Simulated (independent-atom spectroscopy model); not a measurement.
Simulated microprobe data: single-scattering Monte Carlo (8000 tracks, Dirac elastic cross sections, Joy-Luo stopping), k-ratios against notional pure-element standards, absorption on the way out, no fluorescence or Coster-Kronig feeding. H to Be give no line.

Q: At 20 keV and take-off angle 40° a compound of density 4.959 g/cm³ gives the k-ratios Al Kα 0.0386, Zn Kα 0.111, Te Lα 0.771. It holds only these elements. What is its simplest formula?

A: The composition follows by iterating the matrix correction: Al₂ZnTe₄, with mass fractions Al 8.6 %, Zn 10.4 %, Te 81.1 %. The matrix corrections, mass fraction over k-ratio, are Al 2.22, Zn 0.94, Te 1.05; the escaping fractions of the generated X-rays are Al 0.31, Zn 0.94, Te 0.85.

Run: 0.99 s of CPU time on 1 thread of Intel(R) Xeon(R) Processor @ 2.60GHz (shared host), peak memory 0.87 GiB. The time includes the standards where they had not yet been cached.
